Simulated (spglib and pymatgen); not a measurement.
# ZnSnO3: one structure

Space group R-3, hexagonal axes (No. 148); a = 5.3790 Å, b = 5.3790 Å, c = 14.2947 Å, α = 90.00°, β = 90.00°, γ = 120.00°

```json
[
 {"atom": "Zn", "site": "6c", "symmetry": "3.", "x": "0.0000", "y": "0.0000", "z": "0.3655"},
 {"atom": "Sn", "site": "6c", "symmetry": "3.", "x": "0.0000", "y": "0.0000", "z": "0.1500"},
 {"atom": "O", "site": "18f", "symmetry": "1", "x": "0.3061", "y": "0.0080", "z": "0.2481"}
]
```

Question: With the formal charges Zn +2, Sn +4, O -2, give the electrostatic site potentials and the Ewald energy per formula unit.

Answer: Ewald energy -176.44 eV per ZnSnO3 (-17024 kJ/mol). Potentials: Zn (6c) -25.76 V, Sn (6c) -39.75 V, O (18f) 23.73 V (zero of potential: the cell average). This is the point-charge term alone, without repulsion, polarisation or covalency.

The structure is the DFT-relaxed one (GGA, GGA+U or r2SCAN) of Materials Project entry mp-14628. Worked out with spglib and pymatgen to 0.01 Å.
